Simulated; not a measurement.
Na2CO3:
```cif
data_C2Na4O6
_chemical_formula_sum 'Na4 C2 O6'
_space_group_name_H-M_alt 'P63/mmc'
_space_group_IT_number 194
_space_group_name_Hall '-P 6c 2c'
_cell_length_a 5.27554
_cell_length_b 5.27554
_cell_length_c 6.35363
_cell_angle_alpha 90.000
_cell_angle_beta 90.000
_cell_angle_gamma 120.000
loop_
_atom_site_label
_atom_site_type_symbol
_atom_site_symmetry_multiplicity
_atom_site_Wyckoff_symbol
_atom_site_fract_x
_atom_site_fract_y
_atom_site_fract_z
_atom_site_occupancy
Na1 Na 2 c 0.33333 0.66667 0.25000 1
Na2 Na 2 a 0.00000 0.00000 0.00000 1
C1 C 2 d 0.66667 0.33333 0.25000 1
O1 O 6 h 0.38290 0.19145 0.25000 1
```

Relaxed at zero pressure with DFT-PBE with PAW potentials.

Question: The volume is raised by 9 % and shape and atoms relax at that volume. What pressure results, and how do the axes share the change?

Answer: -2.7 GPa; a 1.4 %, b 1.4 %, c 6.1 %; the energy rises by 10 meV/atom.

Question: The gap sampled on the k-mesh is 3.19 eV before. And after?

Answer: 2.89 eV.

Question: Give the new structure.

Answer: 
Space group P6₃/mmc (No. 194); a = b = 5.3477 Å, c = 6.7397 Å, α = β = 90.00°, γ = 120.00°

```json
[
 {"atom": "Na", "site": "2c", "symmetry": "-6m2", "x": "0.3333", "y": "0.6667", "z": "0.2500"},
 {"atom": "Na", "site": "2a", "symmetry": "-3m.", "x": "0.0000", "y": "0.0000", "z": "0.0000"},
 {"atom": "C", "site": "2d", "symmetry": "-6m2", "x": "0.6667", "y": "0.3333", "z": "0.2500"},
 {"atom": "O", "site": "6h", "symmetry": "mm2", "x": "0.3858", "y": "0.1929", "z": "0.2500"}
]
```

The phase is kept; no other phase was compared at this pressure.

Space group P6_3/mmc. The first step of the workflow began from a Materials Project structure, measured or hypothetical; the Crystallography Open Database copy checked does not list it. COD files the formula under space group No. 12, so this cell is another polymorph or a model. Whether it is the stable phase at ambient conditions was not checked. The cell was relaxed with PBE under the symmetry of its start; its stability against distortions is not shown here.

Potentials: the later of the program's two PAW sets.
